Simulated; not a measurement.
# LuTh

Level of theory: DFT, PBEsol, scalar-relativistic, no spin polarisation; plane waves to 420 eV with PAW datasets, 10×10×10 k-mesh, Gaussian smearing of 0.05 eV; PAW files: the program's generated set soft_2.

```yaml
crystal:
  lattice:
    - [1.73522, 1.00183, 5.54186]
    - [-1.73522, 1.00183, 5.54186]
    - [0.00000, -2.00366, 5.54186]
  atoms:
    - { symbol: Lu, position: [0.00000, 0.00000, 0.00000] }
    - { symbol: Th, position: [0.50000, 0.50000, 0.50000] }
```

The chain of runs began from a structure of the Materials Project database, expanded in volume; all values here are this work's own. Such entries can be computed or ordered models and not known phases.

The cell is relaxed to zero pressure at this level.

The cell has space group R-3m (read at 0.01 Å). In it the stress is 0.01, 0.01, -0.04, 0.00, 0.00, 0.00 GPa and the largest force component 0.000 eV/Å. Each change below starts from this cell, without further relaxation. Stress is in GPa, positive in compression, in the order xx, yy, zz, yz, xz, xy; energies are counted from the cell above and are free energies with the smearing's entropy, which match forces and stress in a metal.

Q: What happens when atom 1 (Lu) is moved by 0.12 Å along y?

A: The energy changes by 7.6 meV per cell, and the force on it along the shift is -0.131 eV/Å (−F/u = 1.09 eV/Å²). Stress: -0.05, -0.03, 0.09, 0.07, 0.00, 0.00.
```tsv
atom	Fx (eV/Å)	Fy	Fz
Lu1	0.000	-0.131	0.001
Th2	0.000	0.131	-0.001
```
In a harmonic crystal the energy would rise by −½F·u = ½ × 1.09 × 0.12² eV = 7.8 meV, which matches.

Q: What stress follows from an engineering strain of 2 % in yz, atoms carried along?

A: 0.41, -0.40, 0.01, -0.62, 0.00, 0.00 GPa; the energy changes by 2.2 meV per cell.
The change of the stress over the strain gives a clamped-atom stiffness of about 31 GPa for this component.
In a harmonic crystal the energy would rise by V(½Cε² − σ₀ε), with σ₀ the stress of the unstrained cell, = 2.2 meV, which matches.

Scalar-relativistic only: spin–orbit splittings of the heavy atoms' levels are missing.

Run times: 3 timed runs behind this (PBEsol single point; inputs of 2 atoms) took 13 to 23 s of wall time each, on 4 threads (processor not recorded). Launch command: `dft run input.yaml --threads 4 --pin off --max-ram 4096MiB --backend cpu --events-out ev --progress --plain --runs-dir out`. The program was a development build.
